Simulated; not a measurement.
A distorted cell of MoP (WC type, space group P-6m2):

```yaml
crystal:
  lattice:
    - [3.22090, 0.00000, 0.00000]
    - [-1.61045, 2.78938, 0.00000]
    - [0.00000, 0.00000, 3.25221]
  atoms:
    - { symbol: Mo, position: [0.00000, 0.00000, 0.00000] }
    - { symbol: P, position: [0.66667, 0.33333, 0.50000] }
```

All values below come from r2SCAN (plane waves to 500 eV, PAW, scalar-relativistic). k mesh 17×17×15 (Γ-centred), Fermi-Dirac smearing 0.05 eV. The energy includes the smearing's −TS. Stress and pressure are positive under compression. With partly filled bands, the response to shear is sensitive to the k mesh, so small differences along c/a are uncertain. MoP is run without spin polarisation. MoP was relaxed with its symmetry unable to fall.

### Question
Give the stress tensor in GPa and the pressure.

### Answer
```
   -1.1      0.0      0.0
    0.0     -1.1      0.0
    0.0      0.0     -9.6
```
The pressure, a third of the trace, is -3.9 GPa.

### Question
It is the relaxed cell deformed to V/V₀ = 1.013, (c/a)/(c/a)₀ = 1.027, c along z, fractional positions held. What is its energy relative to the relaxed cell?

### Answer
9 meV/atom.

(A scan under strain: stresses follow from slopes of the energy per volume, elastic moduli from its curvatures.)
